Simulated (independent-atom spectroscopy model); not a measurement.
## X-ray reflectivity of InP / SiC

Calculated: specular X-ray reflectivity by Parratt recursion with Névot-Croce roughness and Henke factors; no beam divergence or background; θ is the grazing angle of incidence, not 2θ. Photon energy 10000 eV; layers from the top.

| layer | density (g/cm³) | thickness (nm) | roughness of its top (nm) |
| --- | --- | --- | --- |
| InP | 4.15 | 5.96 | 0.89 |
| SiC | 3.21 | substrate | 0.24 |

```
θ (°)  log₁₀ R
  0.1    -0.02
 0.15    -0.04
  0.2    -0.09
 0.25    -0.99
  0.3    -1.42
 0.35    -1.76
  0.4    -2.07
 0.45    -2.38
  0.5    -2.69
 0.55    -3.01
  0.6    -3.34
 0.65    -3.63
  0.7    -3.84
 0.75    -3.96
  0.8    -4.04
 0.85    -4.12
  0.9    -4.23
 0.95    -4.38
    1    -4.57
 1.05    -4.82
  1.1    -5.14
 1.15    -5.58
  1.2    -6.20
 1.25    -6.98
  1.3    -6.53
 1.35    -6.19
  1.4    -6.05
 1.45    -6.02
  1.5    -6.07
 1.55    -6.18
  1.6    -6.34
 1.65    -6.54
  1.7    -6.75
 1.75    -6.93
  1.8    -7.05
 1.85    -7.08
  1.9    -7.08
 1.95    -7.08
    2    -7.10
 2.05    -7.14
```

The reflectivity stays below one half from 0.25° on. Away from its ends the grid shows 1 minimum deeper than 0.02 in log₁₀ R, and log₁₀ R is -7.1 at 2.05°.
